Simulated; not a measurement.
Relaxed structures of Pt for which phonons were computed (DFPT at Γ and, for small cells, zone-boundary points). Level of theory: r2SCAN (plane waves to 500 eV, PAW, scalar-relativistic).

```
structure                                      E − E(I4/mmm, tI2, AFLOW prototype A_tI2_139_a (A_a)) (eV/atom)  V (Å³/atom)
---------------------------------------------  ---------------------------------------------------------------  -----------
R-3m, hR2                                                                                                 0.05        15.89
P6₃/mmc, hP2, hcp (Mg type)                                                                               0.07        15.41
Im-3m, cI2, bcc (W type)                                                                                  0.10        15.47
Pm-3m, cP1, AFLOW prototype A_cP1_221_a (A_h)                                                             0.43        17.65
Fm-3m, cF4, fcc (Cu type)                                                                                 0.00        15.29
```

**Question.** Which of them are dynamically unstable at the sampled points?

**Answer.** 
- R-3m, hR2: nothing beyond 15i cm⁻¹
- P6₃/mmc, hP2, hcp (Mg type): weakly unstable, lowest mode about 40i cm⁻¹
- Im-3m, cI2, bcc (W type): weakly unstable, lowest mode about 30i cm⁻¹
- Pm-3m, cP1, AFLOW prototype A_cP1_221_a (A_h): unstable, lowest mode about 45i cm⁻¹
- Fm-3m, cF4, fcc (Cu type): nothing beyond 15i cm⁻¹

The structure that the energies are counted from, I4/mmm, tI2, AFLOW prototype A_tI2_139_a (A_a), is not among these; it is level with fcc to within 0.01 eV/atom, too close for these runs to rank the two. Real platinum is fcc. Probably no minimum, since a slightly shaken restart fell lower: Pm-3m, cP1, AFLOW prototype A_cP1_221_a (A_h) (by 0.33 eV/atom, to P6/mmm). 1 run with a doubtful electronic state, a coarser numerical grid, an end not at rest or a source that can't be used is left out. Each run could gain symmetry but not lose that of its start, so entries can be saddle points. From databases, or of a type measured for this composition: Fm-3m, cF4, fcc (Cu type); the others are generated cells (placed on structure types, drawn at random, substituted or restacked) that were not matched to a known phase here. Energies are at zero temperature and pressure, without zero-point motion. The runs use different k-meshes, so differences are rounded accordingly. No spin polarisation in the result.
